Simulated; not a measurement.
Ca₃SbN (anti-perovskite, Pm-3m), DFT-PBEsol with PAW potentials, all energies at zero smearing, with the estimated change up to a 700 eV cutoff added, with one set of potentials and settings (totals compare only within such a set). Cell of 5 atoms (3 Ca, 1 Sb, 1 N): -12173.640 eV.

```csv
element,reference phase,E (eV/atom)
Ca,"Fm-3m, 1 atoms in the cell",-1793.7315
Sb,"R-3m, 2 atoms in the cell",-6408.0873
N,"P2_13, 8 atoms in the cell",-378.4882
```

Formation energy per atom, worked out: (-12173.640 − 3×(-1793.7315) − 1×(-6408.0873) − 1×(-378.4882))/5 = -1.174 eV/atom (-113 kJ per mol of atoms), at 0 K, without zero-point energy or fitted corrections.

The workflow started from a Materials Project entry (that database holds measured and hypothetical structures alike); the Crystallography Open Database copy checked does not list it. Whether it is the stable phase at ambient conditions was not checked. The PBEsol relaxation kept the symmetry of its start; its stability against distortions is not shown here. The references are the lowest solids computed at this level, not always the standard phases (solids in place of the gases). Spin–orbit coupling is left out wherever it is not named.

Potentials: the later of the program's two PAW sets.
